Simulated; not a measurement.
Ge3N4 (P6_3/m), relaxed with PBEsol (plane waves, PAW): a = b = 8.0572 Å, c = 3.0847 Å, α = β = 90.00°, γ = 120.00°.

- gap (eV): 2.08
- ΔH_f (eV/atom): -0.15
- B₀ by P(V) fit (GPa): 186
- electron conductivity mass (mₑ): 0.25

Problem. The same phase is relaxed and computed with PBE in the same code. What are the cell and these values now?

Solution. a = 8.1306 Å, b = 8.1306 Å, c = 3.1145 Å, α = 90.00°, β = 90.00°, γ = 120.00°.

- gap (eV) = 1.81
- ΔH_f (eV/atom) = 0.01
- B₀ by P(V) fit (GPa) = 173
- electron conductivity mass (mₑ) = 0.23

All cells were relaxed under the symmetry of their starts (and spin orders); stability against distortions was not tested throughout. Spin–orbit coupling is left out wherever it is not named.

Potentials: the earlier of the program's two PAW sets. The files were generated under PBE; for other functionals the program regenerates the frozen cores, and for LDA and PBEsol the local potential too.

The program is a plane-wave DFT code.

Formation energies count from the lowest solids of the elements computed at the same level, not from gases.
